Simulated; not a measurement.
BaTe (rock salt), relaxed with LDA (plane waves, PAW): a = b = c = 6.866 Å, α = β = γ = 90.00°.

| Property | Result |
|---|---|
| gap (eV) | 1.36 |
| ΔH_f (eV/atom) | -1.81 |
| B₀ by P(V) fit (GPa) | 35.3 |
| electron conductivity mass (mₑ) | 0.34 |

**Question.** The same phase is relaxed and computed with PBE in the same code. What are the cell and these values now?

**Answer.** a = 7.0645 Å, b = 7.0645 Å, c = 7.0645 Å, α = 90.00°, β = 90.00°, γ = 90.00°.

- gap (eV): 1.66
- ΔH_f (eV/atom): -1.82
- B₀ by P(V) fit (GPa): 28.6
- electron conductivity mass (mₑ): 0.38

All cells were relaxed under the symmetry of their starts (and spin orders); stability against distortions was not tested throughout. Spin–orbit coupling is left out wherever it is not named.

Potentials: the later of the program's two PAW sets.

The program is a plane-wave DFT code.

Formation energies count from the lowest solids of the elements computed at the same level, not from gases.
